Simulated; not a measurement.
MnS (nearly rock salt, R-3m) under volume change, the unnamed program at the r²SCAN level (PAW), shape and atoms relaxed at each volume.

```json
[
 {"V (Å³/atom)": "15.697", "E − E(relaxed) (meV/atom)": "42.6", "P (GPa)": "9.47"},
 {"V (Å³/atom)": "16.215", "E − E(relaxed) (meV/atom)": "18.0", "P (GPa)": "5.85"},
 {"V (Å³/atom)": "16.732", "E − E(relaxed) (meV/atom)": "(withheld)", "P (GPa)": "(withheld)"},
 {"V (Å³/atom)": "17.250", "E − E(relaxed) (meV/atom)": "0.0", "P (GPa)": "0.01"},
 {"V (Å³/atom)": "17.767", "E − E(relaxed) (meV/atom)": "3.8", "P (GPa)": "-2.33"},
 {"V (Å³/atom)": "18.285", "E − E(relaxed) (meV/atom)": "14.7", "P (GPa)": "-4.35"},
 {"V (Å³/atom)": "18.802", "E − E(relaxed) (meV/atom)": "(withheld)", "P (GPa)": "(withheld)"}
]
```

Q: Complete the blanks.

A: 
- 18.802, E − E(relaxed) (meV/atom): 31.6
- 18.802, P (GPa): -6.10
- 16.732, E − E(relaxed) (meV/atom): 4.3
- 16.732, P (GPa): 2.72

Q: What does a third-order Birch–Murnaghan fit give for V₀, B₀ and B′?

A: V₀ = 17.25 Å³/atom, B₀ = 83.7 GPa, B′ = 3.8.

The cell lies within 0.08 Å of space group Fm-3m (rock salt), so the lower symmetry may be a remainder of the relaxation or due to the spin order. The cell was relaxed with r²SCAN under the symmetry of its start, as lowered by the spin order. Spin order of the final state: antiferromagnetic, chosen from 5 collinear starts compared on coarse meshes (ties went to the first, and starts can fall back to one state), not a proven ground state. Other orbital occupations within this spin state were not tried. No Hubbard U is applied.

Potentials: the later of the program's two PAW sets.
